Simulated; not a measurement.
The elements of this relaxed trial crystal are hidden behind letters.

```
lattice vectors (Å)
   3.6475   -2.1096    0.0000
   3.6475    2.1096    0.0000
  -0.0459    0.0000    6.9686
fractional positions
X 0.9986 0.9986 0.9328
X 0.3355 0.3355 0.3973
Z 0.0032 0.0032 0.5636
Z 0.6661 0.6661 0.1062
```

Level of theory: DFT PBE, scalar-relativistic, plane waves, PAW. Plane waves to 420 eV, a 6×6×4 mesh through Γ for the 4-atom cell and 0.02 eV Gaussian smearing; no spin polarisation.

* Space group: Cm (No. 8)
* Conventional cell: a = 7.295 Å, b = 4.219 Å, c = 6.969 Å, β = 90.4°
* Volume per atom: 26.81 Å³
* Density: 1.24 g/cm³
* Formation energy: −0.143 eV/atom
* Gap on the 6×6×4 mesh of the 4-atom cell: 3.20 eV

Energies are uncorrected and count from the elements' standard states at the same level.

**Question.** X is an s-block element of period 4 and Z is an s-block element of period 1. Which elements are they?

**Answer.** X = K, Z = H, so the formula is KH. Density times volume gives a mean mass of 1.24 × 26.81/1.6605 = 20.0 u per atom, and this set has 20.1 u. Among the elements that the hints allow, only these give it. K on its first site is surrounded by 4 H at 2.57–2.72 Å; K on its second site is surrounded by 3 H at 2.69–2.70 Å and 3 H at 3.16–3.17 Å; around H on its first site lie 4 K at 2.57–2.70 Å; 1 more site not described.

Kohn–Sham gaps at this level usually fall short of measured ones. Symmetry constrained the relaxation, so the result can be a saddle point.

Wall time of the runs with 4 atoms in the input, where recorded: PBE single point, 11 s; PBE cell relaxation, 30 s. They ran on one thread of Arm Neoverse N1. Launch command: `dft run input.yaml --threads 1 --pin off --max-ram 3072MiB --backend cpu --events-out ev --progress --plain --runs-dir out`. This isn't a like-for-like benchmark. The hosts were shared, so the times are rough. The program was a development build.
